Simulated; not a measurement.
## From formation energies to a reaction energy: InGaO2

Computed with DFT PBE, scalar-relativistic, plane waves, PAW. Settings: cutoff 420 eV, Γ-centred meshes spaced at most about 0.3 Å⁻¹, and about 0.25 Å⁻¹ or finer for metals (2π included), Gaussian smearing. No spin polarisation.

Formation energies are uncorrected and refer to the elements' standard structures at the same level (O₂ as a molecule).

Temperature and zero-point effects are left out. 

A trial structure of InGaO2 (reached from: Mn2SbAs type (P-6m2); relaxed: space group P-6m2 (No. 187), a = 3.210 Å, c = 6.437 Å) has a formation energy of -0.894 eV/atom. At its composition the lowest mixture among the elements and 11 reference phases computed alike (others may be missing) consists of these:

```
       phase             source  ΔE_f (eV/atom)
  In (solid)            element          -0.002
Ga2O3 (C2/m)  Materials Project          -1.823
In2O3 (Ia-3)  Materials Project          -1.556
```

The lowest database cell of In (-0.002) lies slightly below the reference, hence the non-zero entry.

Q: Write the balanced decomposition and find its energy per atom, per formula unit and per mole of formula units.

A: Balancing In, Ga and O gives 6 InGaO2 → 4 In + 3 Ga2O3 + In2O3. The left side holds 24 atoms, and the products take 4/24 (In), 15/24 (Ga2O3) and 5/24 (In2O3) of them. The mixture therefore lies at 4/24 × (-0.002) + 15/24 × (-1.823) + 5/24 × (-1.556) = -1.464 eV/atom. The reaction energy is -1.464 − (-0.894) = -0.570 eV/atom. Times 4 atoms that is -2.280 eV per InGaO2, and times 96.485 it is -220 kJ per mole of InGaO2. Decomposition is downhill, so the trial structure is unstable against this mixture.
